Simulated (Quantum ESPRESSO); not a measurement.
# Quadrupole interaction in SnH8(NCl3)2 (changed cell)

```xyz
17
Lattice="0.0000 4.9446 5.0944 4.9446 0.0000 5.0944 4.9446 4.9446 0.0000" Properties=species:S:1:pos:R:3 pbc="T T T"
Sn     0.0000     0.0000     0.0000
H      1.8762     3.0683     1.9516
H      8.0129     6.8208     8.2372
H      6.8208     6.8208     7.0460
H      3.0683     3.0683     3.1428
H      3.0683     1.8762     1.9516
H      6.8208     8.0129     8.2372
H      8.0129     8.0129     7.0460
H      1.8762     1.8762     3.1428
N      2.4723     2.4723     2.5472
N      7.4169     7.4169     7.6416
Cl     4.9446     2.4562     5.0944
Cl     4.9446     7.4330     5.0944
Cl     7.4330     4.9446     5.0944
Cl     2.4562     4.9446     5.0944
Cl     4.9446     4.9446     2.4714
Cl     4.9446     4.9446     7.7175
```
The cell was made here from a computed Materials Project entry: strained by +2 % along the cube axis and by -1 % across it, atoms relaxed (PBE without dispersion, pw.x of a modified build of Quantum ESPRESSO, symmetry kept). The parent is SnH8(NCl3)2 in Fm-3m; whether this form has been observed was not checked. Stability against distortions was not tested.

Principal values are ordered |Vxx| ≤ |Vyy| ≤ |Vzz|, η = (Vxx − Vyy)/Vzz, and C_Q = eQVzz/h is given by its size. Cores are frozen. Against all-electron runs on small test molecules, this scheme's |Vzz| missed by −3 to +1 % on H, −3 to −9 % on Cl. Sn had no test against all-electron runs. Spin–orbit coupling is left out, a limit on Sn.

Quadrupole moments taken as inputs (sizes, barn, from the tables of PySCF and pymatgen): ²H 0.00286, ¹⁴N 0.0204, ³⁵Cl 0.0817.

What do the calculations give at each independent site (field gradients by a PBE PAW density (pw.x of Quantum ESPRESSO, JTH datasets) with the all-electron reconstruction of Petrilli and co-workers, 30 Ha, k-mesh 4×4×4 through Γ)?


| site | site symmetry | Vzz (a.u.) | η_Q | ∣C_Q∣ (MHz) |
|---|---|---|---|---|
| Sn (atom 1) | 4/mmm | 0.128 | 0.00 | – |
| H (atoms 2, 3, 4, 5, 6, 7, …) | m | 0.307 | 0.00 | 0.21 (²H) |
| N (atoms 10, 11) | -4m2 | under 0.02 | – | under 0.096 (¹⁴N) |
| Cl1 (atoms 12, 13, 14, 15) | m2m | 1.715 | 0.04 | 32.9 (³⁵Cl) |
| Cl2 (atoms 16, 17) | 4mm | 1.655 | 0.00 | 31.8 (³⁵Cl) |
